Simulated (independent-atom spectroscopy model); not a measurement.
Simulated microprobe data: single-scattering Monte Carlo (8000 tracks, Dirac elastic cross sections, Joy-Luo stopping), k-ratios against notional pure-element standards, absorption on the way out, no fluorescence or Coster-Kronig feeding. H to Be give no line.

Question: At 20 keV and take-off angle 40° a compound of density 7.006 g/cm³ gives the k-ratios Cu Kα 0.120, Bi Mα 0.345, Pb Mα 0.336, S Kα 0.163. It holds only these elements. What is its simplest formula?

Answer: The composition follows by iterating the matrix correction: CuBiPbS₃, with mass fractions Cu 11.0 %, Bi 36.3 %, Pb 36.0 %, S 16.7 %. The matrix corrections, mass fraction over k-ratio, are Cu 0.92, Bi 1.05, Pb 1.07, S 1.02; the escaping fractions of the generated X-rays are Cu 0.94, Bi 0.72, Pb 0.71, S 0.70.

Run: 0.88 s of CPU time on 1 thread of Intel(R) Xeon(R) Processor @ 2.60GHz (shared host), peak memory 0.87 GiB. The time includes the standards where they had not yet been cached.
